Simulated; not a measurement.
MnPt3: how the plane-wave cutoff moves the results

Computed with an electronic-structure code, DFT PBEsol, scalar-relativistic, plane waves, PAW.

```
Mn Pt
1.0
     3.89700    0.00000    0.00000
     0.00000    3.89700    0.00000
     0.00000    0.00000    3.89700
Mn Pt
1 3
Cartesian
  0.0000 0.0000 0.0000
  0.0000 1.9485 1.9485
  1.9485 0.0000 1.9485
  1.9485 1.9485 0.0000
```

The Γ-centred k-mesh is 12×12×12, the occupation rule is Gaussian smearing, 0.1 eV and the list of starting moments (μB, in atom order) is 4.11 0.16 0.16 0.16. The check for lower electronic states after the SCF is on. The valence charge of the PAW sets is Mn 15, Pt 18.

The atoms are held and the plane-wave cutoff is swept. Energies are extrapolated to zero smearing and count from the reference run, 850 eV. The cell isn't necessarily relaxed at this level. Spin–orbit coupling is left out. Pressure is positive in compression and holds a correction for the finite cutoff (Pulay stress).

Times are rough; the reference took 3.2 min on 1 thread of Intel(R) Xeon(R) Processor @ 2.50GHz (Skylake/Cascade Lake) (shared host), peak memory 1 GiB.

(1) Tried: 150, 200, 250, 300, 350, 380, 420, 460, 520, 600, 700, 850 eV. From which plane-wave cutoff on does the energy per atom stay within 100, 10 and 1 meV of the reference?

Moments started parallel; other magnetic orders weren't tried and can lie lower.

## Answers

(1) 350 for 100 meV, 380 for 10 meV, 520 for 1 meV. The reference itself isn't shown to be converged.

```
cutoff (eV)  ΔE (meV/atom) P (GPa) cell moment (μB) plane waves at Γ  wall time (s)
        150          51421   -82.65              3.92               251             32
        200          10414    -1.28              4.35               389             30
        250           1447     1.36              4.19               515             31
        300            145    -4.68              4.19               739             44
        350           10.2    -4.46              4.19               895             52
        380           3.38    -4.42              4.19              1021             64
        420           2.19    -4.43              4.19              1189             70
        460           1.31    -4.44              4.19              1357             85
        520           0.58    -4.44              4.19              1575             94
        600           0.30    -4.44              4.19              1935            100
        700           0.09    -4.44              4.19              2517            160
        850           0.00    -4.44              4.19              3287            190
```